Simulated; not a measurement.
CrAuO2:
```cif
data_Au2Cr2O4
_chemical_formula_sum 'Cr2 Au2 O4'
_space_group_name_H-M_alt 'P 1'
_space_group_IT_number 1
_cell_length_a 5.01588
_cell_length_b 2.97813
_cell_length_c 6.39681
_cell_angle_alpha 90.000
_cell_angle_beta 104.359
_cell_angle_gamma 90.000
loop_
_space_group_symop_operation_xyz
  'x, y, z'
loop_
_atom_site_label
_atom_site_type_symbol
_atom_site_fract_x
_atom_site_fract_y
_atom_site_fract_z
_atom_site_occupancy
Cr1 Cr 0.50000 0.00000 0.50000 1
Au1 Au 0.00000 0.00000 0.00000 1
O1 O 0.88983 0.00000 0.66305 1
O2 O 0.11017 0.00000 0.33695 1
Cr2 Cr 0.00000 0.50000 0.50000 1
Au2 Au 0.50000 0.50000 0.00000 1
O3 O 0.38983 0.50000 0.66305 1
O4 O 0.61017 0.50000 0.33695 1
```
The run is spin-polarised; directions of the spins, atom by atom: ↑ 0 0 0 ↓ 0 0 0.

Relaxed with PBEsol.

Q: Which orbitals make up the states near the band edges in PBEsol in a plane-wave PAW code?

A: Top 1 eV of the valence band: Cr 3d 61 %, O 2p 17 %, Au 5d 15 %. Bottom 1 eV of the conduction band: Cr 3d 50 %, Au 6s 13 %, O 2p 12 %, Au 5d 10 %, O 2s 7 %, outside the projected shells 7 %. Projections are on Löwdin-orthogonalised atomic valence shells; empty p or d shells of many metals are not among them.

Q: Tabulate the density of states.

A: States/eV per cell of 8 atoms, in 0.25 eV bins, energy from the valence-band maximum.

| E (eV) | total | O 2p | Au 5d | Cr 3d |
|---|---|---|---|---|
| -7.86 | 5.16 | 3.22 | 0.79 | 0.67 |
| -7.61 | 6.28 | 4.01 | 0.99 | 0.72 |
| -7.36 | 2.57 | 1.70 | 0.45 | 0.26 |
| -7.11 | 5.82 | 3.75 | 0.99 | 0.77 |
| -6.86 | 6.52 | 4.14 | 0.96 | 0.94 |
| -6.61 | 3.38 | 2.03 | 0.54 | 0.47 |
| -6.36 | 7.83 | 4.85 | 1.45 | 0.93 |
| -6.11 | 6.44 | 3.46 | 1.41 | 0.75 |
| -5.86 | 5.53 | 3.17 | 0.98 | 0.98 |
| -5.61 | 13.36 | 6.39 | 4.53 | 1.80 |
| -5.36 | 9.75 | 4.65 | 3.63 | 1.02 |
| -5.11 | 7.10 | 3.97 | 2.18 | 0.61 |
| -4.86 | 7.03 | 4.18 | 2.04 | 0.49 |
| -4.61 | 8.52 | 4.65 | 3.03 | 0.53 |
| -4.36 | 7.29 | 3.61 | 3.07 | 0.41 |
| -4.11 | 6.06 | 2.42 | 3.18 | 0.25 |
| -3.86 | 4.69 | 1.76 | 2.41 | 0.22 |
| -3.61 | 5.64 | 1.18 | 3.90 | 0.24 |
| -3.36 | 6.61 | 1.54 | 4.51 | 0.26 |
| -3.11 | 9.05 | 2.30 | 6.02 | 0.39 |
| -2.86 | 9.04 | 1.75 | 6.54 | 0.52 |
| -2.61 | 9.34 | 1.45 | 7.09 | 0.58 |
| -2.36 | 5.04 | 0.85 | 3.71 | 0.31 |
| -2.11 | 3.20 | 0.44 | 2.42 | 0.19 |
| -1.86 | 2.35 | 0.19 | 1.81 | 0.23 |
| -1.61 | 2.04 | 0.14 | 1.10 | 0.69 |
| -1.36 | 3.55 | 0.38 | 1.21 | 1.72 |
| -1.11 | 6.34 | 0.79 | 1.33 | 3.72 |
| -0.86 | 7.23 | 0.96 | 0.66 | 5.17 |
| -0.61 | 7.70 | 1.34 | 0.65 | 5.27 |
| -0.36 | 4.83 | 0.93 | 1.57 | 1.85 |
| -0.11 | 1.08 | 0.22 | 0.35 | 0.40 |
| 0.14 | 0.00 | 0.00 | 0.00 | 0.00 |
| 0.39 | 0.00 | 0.00 | 0.00 | 0.00 |
| 0.64 | 0.21 | 0.02 | 0.02 | 0.10 |
| 0.89 | 1.30 | 0.13 | 0.18 | 0.61 |
| 1.14 | 4.28 | 0.54 | 0.55 | 1.93 |
| 1.39 | 5.42 | 0.65 | 0.47 | 2.86 |
| 1.64 | 6.46 | 0.62 | 0.22 | 4.74 |
| 1.89 | 7.51 | 0.89 | 0.18 | 5.55 |
| 2.14 | 6.75 | 1.02 | 0.15 | 4.80 |
| 2.39 | 7.10 | 1.29 | 0.13 | 5.08 |
| 2.64 | 6.29 | 1.50 | 0.30 | 3.44 |
| 2.89 | 6.54 | 1.76 | 0.32 | 3.33 |
| 3.14 | 1.94 | 0.46 | 0.10 | 0.82 |
| 3.39 | 1.89 | 0.36 | 0.06 | 0.99 |
| 3.64 | 7.24 | 1.67 | 0.12 | 4.56 |
| 3.89 | 6.47 | 1.63 | 0.18 | 3.64 |
| 4.14 | 1.50 | 0.32 | 0.06 | 0.59 |
| 4.39 | 0.47 | 0.06 | 0.02 | 0.08 |
| 4.64 | 0.39 | 0.03 | 0.01 | 0.04 |
| 4.89 | 0.39 | 0.03 | 0.01 | 0.02 |
| 5.14 | 0.48 | 0.04 | 0.01 | 0.02 |
| 5.39 | 0.70 | 0.06 | 0.02 | 0.02 |

Space group C2/m. The first step of the workflow began from a Materials Project structure, measured or hypothetical; the Crystallography Open Database copy checked does not list it. Its standing as an ambient phase is unchecked. The cell lies within 0.15 Å of space group R-3m, so the lower symmetry may be a remainder of the relaxation or due to the spin order. The cell was relaxed with PBEsol under the symmetry of its start, as lowered by the spin order; whether a distortion lowers the energy is not shown. The final state is antiferromagnetic, chosen from 4 collinear starts compared on coarse meshes (ties went to the first, and starts can fall back to one state), not a proven ground state. No Hubbard U is applied. Spin–orbit coupling is left out wherever it is not named.

Potentials: the later of the program's two PAW sets.
